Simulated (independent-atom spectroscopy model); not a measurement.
# Data sheet for Ba₂TiS₄ from an independent-atom model

Density 3.798 g/cm³ (from a DFT-relaxed cell); formula mass 451 g/mol; mass fractions Ba 60.9 %, Ti 10.6 %, S 28.4 %.

**Electron-excited X-ray lines.** Simulated for a thin foil from relativistic binary-encounter-Bethe cross sections with tabulated yields, Coster-Kronig feeding and branching; no absorption or detector response. Only a fixed set of main lines is modelled (Kα, Kβ; from Sc Lℓ, Lη, Lα, Lβ1-4,6,15, Lγ1-3; from Gd Mα and Mβ, which are rough), and Siegbahn partners within 80 eV are merged at their weighted mean. Lines under 0.5 % are left out.

Conditions: 200 keV beam, spectrum up to 40 keV.

Peaks as energy (keV) (assignment, relative intensity): 0.395 (Ti Lℓ, 2.5), 0.401 (Ti Lη, 0.89), 0.452 (Ti Lα1,2, 6.1), 0.458 (Ti Lβ1, 2.3), 0.529 (Ti Lβ3,4, 0.84), 2.307 (S Kα1,2, 100.0), 2.464 (S Kβ1,3, 6.2), 3.954 (Ba Lℓ, 1.9), 4.331 (Ba Lη, 0.61), 4.465 (Ba Lα1,2, 49.6), 4.509 (Ti Kα1,2, 27.8), 4.827 (Ba Lβ1, 22.1), 4.897 (Ba Lβ3,4, 8.7), 4.932 (Ti Kβ1,3, 3.6), 5.157 (Ba Lβ2,15, 7.8), 5.531 (Ba Lγ1, 3.6), 5.804 (Ba Lγ2,3, 2.0), 31.817 (Ba Kα2, 3.6), 32.194 (Ba Kα1, 6.6), 36.353 (Ba Kβ1,3, 1.9).

**Photoelectron survey.** Simulated without chemical shifts from Dirac-Slater cross sections, dipole angular factors and TPP-2M paths; analyser transmission is flat. The TPP-2M gap parameter is set to 0, which shortens the paths if the solid is an insulator. Listed are full shells bound by more than 14 eV, with kinetic energy above 150 eV and area above 1 % of the strongest (a doublet is listed only if both partners pass the cuts on binding and kinetic energy, and then whole if its stronger partner passes 1 %); Auger lines and the 2s levels of N, O and F are left out, and shallow levels are bands in real solids.

Conditions: photon energy 1486.7 eV, 54.7° between source and analyser.

| binding energy (eV) | assignment | relative intensity |
| --- | --- | --- |
| 14.8 | Ba 5p3/2 | 2.8 |
| 17.0 | Ba 5p1/2 | 1.4 |
| 30.3 | Ba 5s | 1.4 |
| 32.6 | Ti 3p | 2.8 |
| 58.7 | Ti 3s | 1.6 |
| 89.9 | Ba 4d5/2 | 22.9 |
| 92.6 | Ba 4d3/2 | 15.9 |
| 162.5 | S 2p3/2 | 14.0 |
| 163.6 | S 2p1/2 | 7.2 |
| 178.6 | Ba 4p3/2 | 17.2 |
| 192.0 | Ba 4p1/2 | 8.4 |
| 230.9 | S 2s | 17.7 |
| 253.5 | Ba 4s | 6.8 |
| 453.8 | Ti 2p3/2 | 13.4 |
| 460.2 | Ti 2p1/2 | 6.9 |
| 560.9 | Ti 2s | 7.9 |
| 780.5 | Ba 3d5/2 | 100.0 |
| 795.7 | Ba 3d3/2 | 68.0 |
| 1063.0 | Ba 3p3/2 | 32.6 |
| 1137.0 | Ba 3p1/2 | 13.1 |
| 1293.0 | Ba 3s | 6.4 |

**X-ray fluorescence.** Calculated with the Sherman equation for a thick sample under monochromatic light: primary fluorescence only, ideal detector. Only a fixed set of main lines is modelled (Kα, Kβ; from Sc Lℓ, Lη, Lα, Lβ1-4,6,15, Lγ1-3; from Gd Mα and Mβ, which are rough), and Siegbahn partners within 80 eV are merged at their weighted mean. Lines under 1 keV or 0.3 % are left out.

Conditions: 17.479 keV photons, incidence 45°, take-off 45° from the surface.

```
energy (keV)  assignment  relative intensity  depth (μm)
       2.307     S Kα1,2                 7.0         1.6
       2.464     S Kβ1,3                0.51         1.9
       3.954       Ba Lℓ                 2.9         3.7
       4.331       Ba Lη                 1.5         4.6
       4.465    Ba Lα1,2               100.0         5.0
       4.509    Ti Kα1,2                52.5         5.1
       4.827      Ba Lβ1                70.5         6.0
       4.897    Ba Lβ3,4                42.6         6.2
       4.932    Ti Kβ1,3                 8.4         6.3
       4.994      Ba Lβ6                0.92         5.3
       5.157   Ba Lβ2,15                18.0         5.7
       5.531      Ba Lγ1                 7.2         3.8
       5.804    Ba Lγ2,3                 5.4         3.4
```

The depth is the 1/e sampling depth of each line in this geometry.
